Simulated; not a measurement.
The slice is one period of a {110} plane through atoms; its size isn't given.

The numbers are results of PBEsol (plane waves to 420 eV, PAW, scalar-relativistic), not measurements. These are valence fields of a PAW run, semicore shells included where kept as valence: close to a nucleus they are smooth pseudo fields.

```
|8888776644332222333333333333333322223344667788|
|8877665533333333333344444444333333333333556677|
|6655444433333333444444444444444433333333444455|
|4444333333333344445555555555554444333333333344|
|2222222233334444555566666666555544443333222222|
|2222222233334455556677888877665555443333222222|
|1122222233444455667788999988776655444433222222|
|1122222233444455667799999999776655444433222222|
|1122222233444455667788999988776655444433222222|
|2222222233334455556677888877665555443333222222|
|2222222233334444555566666666555544443333222222|
|4444333333333344445555555555554444333333333344|
|6655444433333333444444444444444433333333444455|
|8877665533333333333344444444333333333333556677|
|8888776644332222333333333333333322223344667788|
|9999886644332222222222222222222222223344668899|
|8888776644222222222222222222222222222244667788|
|8877664433221111111111111111111111112233446677|
|6655443322111111111111111111111111111122334455|
|4444332222111100000000000000000000111122223344|
|2222222211110000000000000000000000001111222222|
|2222111111111100000000000000000000111111111122|
|1111111111110000000000000000000000001111111111|
|1111111111110000000000000000000000001111111111|
|1111111111110000000000000000000000001111111111|
|2222111111111100000000000000000000111111111122|
|2222222211110000000000000000000000001111222222|
|4444332222111100000000000000000000111122223344|
|6655443322111111111111111111111111111122334455|
|8877664433221111111111111111111111112233446677|
|8888776644222222222222222222222222222244667788|
|9999886644332222222222222222222222223344668899|
```
Scale: ten equal steps from -2.24 (start of '0') to 1.61 (end of '9'), in the order '0123456789'. Values: log₁₀ of the valence density in e/Å³. The map has 23 points along u (two characters each, u = 0 at the left) and 32 along v (v = 0 in the bottom row). The scale is logarithmic, as a density can span decades between atoms and voids.

```
|xxxxxx##::    --##%%%%%%%%%%%%##--    ::##xxxx|
|xxxx##==    ::**%%@@@@@@@@@@@@%%**::    ==##xx|
|####==..    ++%%@@@@@@@@@@@@@@@@%%++    ..++##|
|--::      --%%@@@@@@@@@@@@@@@@@@@@%%--      ::|
|        ::##@@@@@@@@@@@@@@@@@@@@@@@@##::      |
|      ::**@@@@@@@@@@##xxxx##@@@@@@@@@@**::    |
|    ..==##@@@@@@@@%%xxxxxxxx%%@@@@@@@@##==..  |
|    ::++%%@@@@@@@@##xxxxxxxx##@@@@@@@@%%++::  |
|    ..==##@@@@@@@@%%xxxxxxxx%%@@@@@@@@##==..  |
|      ::**@@@@@@@@@@##xxxx##@@@@@@@@@@**::    |
|        ::##@@@@@@@@@@@@@@@@@@@@@@@@##::      |
|--::      --%%@@@@@@@@@@@@@@@@@@@@%%--      ::|
|####++..    ++%%@@@@@@@@@@@@@@@@%%++    ..==##|
|xxxx##==    ::**%%@@@@@@@@@@@@%%**::    ==##xx|
|xxxxxx##::    --##%%%%%%%%%%%%##--    ::##xxxx|
|xxxxxx##--    ..==**########**==..    --##xxxx|
|xxxxxx##--      ::==++++++++==::      --##xxxx|
|xxxx##**..      ..::::----::::..      ..**##xx|
|####++::            ........            ::++##|
|--::..                                    ..::|
|                                              |
|                                              |
|                                              |
|                                              |
|                                              |
|                                              |
|                                              |
|--::..                                    ..::|
|####++::            ........            ::++##|
|xxxx##**..      ..::::----::::..      ..**##xx|
|xxxxxx##--      ::==++++++++==::      --##xxxx|
|xxxxxx##--    ..==**########**==..    --##xxxx|
```
Scale: ten equal steps from 0.01 (start of ' ') to 0.80 (end of '@'), in the order ' .:-=+*#%@'. Values: electron localisation function (ELF). The map has 23 points along u (two characters each, u = 0 at the left) and 32 along v (v = 0 in the bottom row). Points within 0.5 Å of a nucleus are blanked (x), as the pseudised field means little there.

**Question.** Which relaxed crystal do these maps come from?
(A) Na₂Se (anti-fluorite)
(B) hypothetical HfSi₂ (fluorite)
(C) CaF₂ (fluorite)

**Answer.** A, Na₂Se (anti-fluorite). Atoms on the slice: Na at (0.00, 0.50); Na at (0.00, 0.00); Se at (0.50, 0.75)

All were relaxed with their symmetry unable to fall. HfSi2 is run without spin polarisation. HfSi2 was placed on the fluorite prototype; in this space group it isn't among the measured cells at hand, so it is a hypothetical phase, unless it forms under other conditions. Spin-orbit coupling is left out.
